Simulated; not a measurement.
Data:

ZnSe:
```xyz
2
Lattice="0.0000 2.8326 2.8326 2.8326 0.0000 2.8326 2.8326 2.8326 0.0000" Properties=species:S:1:pos:R:3 pbc="T T T"
Se     4.2490     4.2490     4.2490
Zn     0.0000     0.0000     0.0000
```

This is the r²SCAN-relaxed structure.

Question: All from r²SCAN in a plane-wave PAW code, unless another level is named. Give the Bader charges.

Answer: Se -0.83, Zn +0.83 e.

Space group F-43m (zinc blende). The r²SCAN relaxation kept the symmetry of its start.

Potentials: the later of the program's two PAW sets.
